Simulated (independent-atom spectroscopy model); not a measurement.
Model calculation of the specular X-ray reflectivity by Parratt recursion with Névot-Croce roughness and Henke factors; no beam divergence or background; θ is the grazing angle of incidence, not 2θ. Photon energy 8047.8 eV (λ = 1.5406 Å).

**Question.** A film of ZrO₂ lies on Si (density 2.33 g/cm³, roughness 0.59 nm). What thickness, density and surface roughness give this curve?

(θ (°), log₁₀ R): (0.100, -0.01), (0.150, -0.02), (0.200, -0.03), (0.250, -0.08), (0.300, -0.22), (0.350, -0.66), (0.400, -1.70), (0.450, -1.74), (0.500, -1.59), (0.550, -1.82), (0.600, -2.37), (0.650, -2.84), (0.700, -2.52), (0.750, -2.42), (0.800, -2.59), (0.850, -3.01), (0.900, -3.42), (0.950, -3.19), (1.000, -3.02), (1.050, -3.09), (1.100, -3.37), (1.150, -3.76), (1.200, -3.74), (1.250, -3.54), (1.300, -3.51), (1.350, -3.67), (1.400, -3.97), (1.450, -4.13), (1.500, -3.99), (1.550, -3.89), (1.600, -3.95), (1.650, -4.14), (1.700, -4.36), (1.750, -4.35), (1.800, -4.25), (1.850, -4.24), (1.900, -4.34), (1.950, -4.51), (2.000, -4.61), (2.050, -4.57), (2.100, -4.52), (2.150, -4.56), (2.200, -4.67), (2.250, -4.78), (2.300, -4.81), (2.350, -4.78), (2.400, -4.78), (2.450, -4.84), (2.500, -4.93), (2.550, -5.00), (2.600, -5.00), (2.650, -5.00), (2.700, -5.03), (2.750, -5.09), (2.800, -5.15), (2.850, -5.19), (2.900, -5.20), (2.950, -5.21), (3.000, -5.25), (3.050, -5.30)

**Answer.** The curve was made with thickness 15.7 nm, density 4.89 g/cm³ and roughness 0.11 nm. In a fit the fringe spacing fixes the thickness, the fringe contrast, and the critical angle where the film's is the higher one, the density, and the decay at high angle the roughness. Three successive clear minima on this grid, from 1.7° to 2.3°, give λ/(2Δsin θ) ≈ 15 nm without a refraction correction.
